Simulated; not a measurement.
Data sheet: GaSb (DFT)

GaSb:
```
GaSb
1.0
    3.90325     0.00000     0.00000
   -1.95163     3.38031     0.00000
    0.00000     0.00000     3.60146
Ga Sb
1 1
Direct
  0.00000   0.00000   0.00000
  0.66667   0.33333   0.50000
```

Space group P-6m2 (No. 187); conventional cell a = 3.903 Å, b = 3.903 Å, c = 3.601 Å, α = 90.00°, β = 90.00°, γ = 120.00°.

Method: the unnamed program at the PBEsol level (PAW). Geometry: relaxed at this level of theory. Other levels are named where they apply.

**Cell and energy**

* **Volume per atom**: 23.76 Å³
* **Density**: 6.69 g/cm³
* **Formation energy from the elements (no fitted shifts)**: 0.087 eV/atom

**Electronic structure**

Electronic character: metallic (no gap)
Density of states at the Fermi level: 0.49 states/eV per atom (mean over ±0.08 eV)
Gap with spin–orbit coupling: none (metallic)

**Mechanics**

Bulk modulus (Birch–Murnaghan fit): 51.3 GPa
Pressure derivative B′: 4.6
Elastic constants (relaxed ions, GPa): C11 = 62.5, C12 = 35.3, C13 = 57.7, C33 = 102, C44 = 23.9
Mechanical stability: stable (all eigenvalues of C positive)
Hill bulk and shear moduli: 52.7 and 16.1 GPa
Young's modulus: 43.7 GPa
Poisson's ratio: 0.36
Debye temperature from the elastic constants: 181 K

**Phonons**

* **Highest zone-centre frequency**: 137 cm^-1
* **Zone-centre stability**: no imaginary mode at Γ

The cell is a constructed one: a structure type filled with these elements; neither database checked (COD, Materials Project) lists it. It is not the phase usual at ambient conditions (space group No. 216). The PBEsol relaxation kept the symmetry of its start. As this level gives no gap, shear constants depend on the k-mesh and smearing (Fermi–Dirac, 0.1 eV here). As this level gives no gap, phonon frequencies hold no LO–TO term and depend on the k-mesh and smearing (Fermi–Dirac, 0.1 eV here). The references are the lowest solids computed at this level, not always the standard phases. Scalar-relativistic: spin–orbit coupling is off unless named, which matters more the heavier the elements.

Potentials: the earlier of the program's two PAW sets. The files were generated under PBE; for other functionals the program regenerates the frozen cores, and for LDA and PBEsol the local potential too.
